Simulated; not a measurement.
LiCu2P2:
```
LiCu2P2
1.0
   -1.94937     1.94937     4.76411
    1.94937    -1.94937     4.76411
    1.94937     1.94937    -4.76411
P Cu Li
2 2 1
Direct
  0.38675   0.38675   0.00000
  0.61325   0.61325   0.00000
  0.75000   0.25000   0.50000
  0.25000   0.75000   0.50000
  0.00000   0.00000   0.00000
```

Relaxed with PBE. Special points in fractions of this cell's reciprocal vectors: Γ (0.000, 0.000, 0.000); X (0.000, 0.000, 0.500); P (0.250, 0.250, 0.250); N (0.000, 0.500, 0.000); M (0.500, 0.500, -0.500); S (0.292, 0.708, -0.292); S0 (-0.292, 0.292, 0.292); R (-0.084, 0.084, 0.500); G (0.500, 0.500, -0.084).

List the band energies nearest the Fermi level at these points for DFT-PBE with PAW potentials.

In eV from the Fermi level; about four levels below and three above (degenerate sets whole), none deeper than 8.9 eV; points with the same levels are listed once.

```
k                    below                above
-  -----------------------  -------------------
Γ  -1.62 -1.62 -0.74 -0.74       2.45 2.47 3.01
X  -3.12 -2.28 -1.90 -1.24       0.99 2.53 2.66
P  -2.71 -2.71 -1.78 -1.78       0.76 3.67 4.17
N  -3.34 -2.56 -1.06 -0.79       0.67 1.73 2.27
M  -2.58 -2.58 -2.48 -1.48  1.36 1.53 1.94 1.94
S  -3.34 -1.81 -1.53 -1.34       1.14 2.09 3.05
R  -2.91 -2.28 -1.72 -1.02       1.14 2.64 2.72
```

Space group I4/mmm. The workflow started from an entry of the Crystallography Open Database (COD). Whether it is the stable phase at ambient conditions was not checked. Symmetry was held in the PBE relaxation; whether a distortion lowers the energy is not shown. No spin polarisation was allowed.

Potentials: the later of the program's two PAW sets.
